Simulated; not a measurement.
ScB2: stiffness from a series of strains

```xyz
3
Lattice="3.1500 0.0000 0.0000 -1.5750 2.7280 0.0000 0.0000 0.0000 3.5200" Properties=species:S:1:pos:R:3 pbc="T T T"
Sc    0.0000    0.0000    0.0000
B     0.0000    1.8187    1.7600
B     1.5750    0.9093    1.7600
```

Atoms are numbered in the order listed.

The cell comes from COD entry 1510831, which wasn't checked; take it as a given geometry.

Spin polarisation is left out, and whether a magnetic state lies lower isn't shown here.

These are results of an electronic-structure code, DFT, PBEsol, all-electron LAPW, scalar-relativistic, not measurements.

Settings: a Γ-centred 12×12×9 k mesh, Fermi–Dirac smearing of 0.03 eV, basis error target 1 meV/atom, no spin polarisation.

The strain is applied along the Cartesian axes of the cell as listed (the other components stay zero). Fractional coordinates are held (clamped ions).

σ is the change of stress from the unstrained cell, whose pressure is -4.86 GPa (positive in compression); in σ tension is positive, so slopes are stress–strain coefficients at that pressure. In a metal the k mesh adds noise.

Only quantities that a quadratic follows smoothly over the whole series are listed; rougher ones are left out.

```
εxx = εyy  σzz (GPa)  σxx (GPa)
  -0.0200      -2.56     -11.48
   0.0000       0.00       0.00
   0.0100       1.07       5.06
   0.0200       2.01       9.71
```

(1) Fit the series and read off the stiffness at zero strain.

(2) One run, at εxx = εyy = -0.0100, is withheld. Predict its row.

Results:

(1) Least-squares fits y = p0 + p1 x + p2 x² to the rows give σzz (GPa): p1 = 114, p2 = -680; σxx (GPa): p1 = 530, p2 = -2200. So C13 + C23 = 114 GPa and C11 + C12 = 530 GPa, for these axes.

(2) The fits give -1.21, -5.52; the run gave -1.22, -5.48.

Timing: 5 timed runs behind this (inputs of 3 atoms) took 15 to 18 s of wall time each (median 16 s), on one thread of Arm Neoverse V1 or Arm Neoverse V2. Launch command: `dft run input.yaml --threads 1 --pin off --max-ram 4096MiB --backend cpu --events-out ev --progress --plain --runs-dir out`. The hosts were shared, and the program was a development build.
